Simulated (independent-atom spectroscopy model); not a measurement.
# X-ray reflectivity of Pt / Cu / IrO₂ / Ir / InP

Calculated: specular X-ray reflectivity by Parratt recursion with Névot-Croce roughness and Henke factors; no beam divergence or background; θ is the grazing angle of incidence, not 2θ. Photon energy 8047.8 eV; layers from the top.

```csv
layer,density (g/cm³),thickness (nm),roughness of its top (nm)
Pt,21.16,8.22,0.37
Cu,8.52,28.8,0.96
IrO₂,11.4,2.87,0.49
Ir,21.13,1.76,0.16
InP,4.81,substrate,0.59
```

(θ (°), log₁₀ R): (0.070, -0.01), (0.090, -0.01), (0.110, -0.02), (0.130, -0.02), (0.150, -0.02), (0.170, -0.03), (0.190, -0.03), (0.210, -0.03), (0.230, -0.04), (0.250, -0.04), (0.270, -0.05), (0.290, -0.05), (0.310, -0.06), (0.330, -0.06), (0.350, -0.07), (0.370, -0.07), (0.390, -0.08), (0.410, -0.10), (0.430, -0.10), (0.450, -0.14), (0.470, -0.13), (0.490, -0.15), (0.510, -0.20), (0.530, -0.26), (0.550, -0.23), (0.570, -0.27), (0.590, -0.40), (0.610, -0.56), (0.630, -0.49), (0.650, -0.54), (0.670, -0.79), (0.690, -1.22), (0.710, -1.11), (0.730, -1.03), (0.750, -1.35), (0.770, -2.44), (0.790, -1.76), (0.810, -1.42), (0.830, -1.62), (0.850, -2.48), (0.870, -1.89), (0.890, -1.45), (0.910, -1.44), (0.930, -1.79), (0.950, -2.33), (0.970, -1.80), (0.990, -1.53), (1.010, -1.60), (1.030, -2.02), (1.050, -2.74), (1.070, -2.08), (1.090, -1.80), (1.110, -1.90), (1.130, -2.42), (1.150, -3.78), (1.170, -2.36), (1.190, -2.08), (1.210, -2.20), (1.230, -2.86), (1.250, -3.53)

The reflectivity stays below one half from 0.59° on. Away from its ends the grid shows 8 minima deeper than 0.02 in log₁₀ R, and log₁₀ R is -3.5 at 1.25°.
